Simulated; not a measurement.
The relaxed structure here is a generated cell of AlIr: the first start was made by a random draw of sites in a space group, and the end was not matched to a known phase here, so it may be hypothetical.

A relaxed structure of AlIr. Space group Cmmm (No. 65). All values below come from PBEsol (plane waves to 420 eV, PAW, scalar-relativistic).

```xyz
2
Lattice="1.4508 -2.3996 0.0000 1.4508 2.3996 0.0000 0.0000 0.0000 4.0748" Properties=species:S:1:pos:R:3 pbc="T T T"
Al     0.0000     0.0000     0.0000
Ir     1.4508     0.0000     2.0374
```

| Quantity | Value |
|---|---|
| Volume per atom | 14.19 Å³ |
| Band gap | zero (metallic) |
| Density of states at the Fermi level | about 0.59 states/eV/atom (0.05 eV Fermi–Dirac broadening, 19×19×12 k-mesh) |
| Shortest distances | Al–Ir 2.50 Å; Al–Al 2.80 Å; Ir–Ir 2.80 Å |
| k-mesh | 19×19×12 |

No spin polarisation in the result.

The run could not lose the symmetry of its start: the end is stationary, and may be a saddle point rather than a minimum.
